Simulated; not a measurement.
A generated cell, not matched to a known phase here, of Sn3PbO8: Immm (No. 71), oI24; a = 6.501 Å, b = 6.795 Å, c = 6.816 Å, α = β = γ = 90.00°; Sn 2a (0.000, 0.000, 0.000); Pb 2b (0.500, 0.000, 0.000); Sn 4f (0.249, 0.000, 0.500); O 4i (0.000, 0.000, 0.308); O 4j (0.000, 0.500, 0.187); O 8n (0.240, 0.198, 0.000). Computed with r2SCAN (plane waves to 500 eV, PAW, scalar-relativistic). Element references, the lowest calculated here: Sn (Fd-3m), O (C2/m, ferromagnetic, forced by one molecule a cell; α-O2 is antiferromagnetic), Pb (Fm-3m); gases are represented by their molecular solids.

Q: What formation energy of this Immm form of Sn3PbO8 from the elements does r2SCAN give?

A: -1.61 eV/atom.

A lower structure of this composition may exist, and whether it forms at all is not checked here.

Static energies, no anion corrections, no zero-point energy. Values are rounded to 0.01 eV/atom. Not shown to be the ambient phase of their composition (a lower form may be missing, and a cell relaxed within its start's symmetry can be a saddle point): Sn3PbO8 (Immm). Spin-orbit coupling is missing from these energies, which matters for elements this heavy. The compounds carry no spin polarisation.
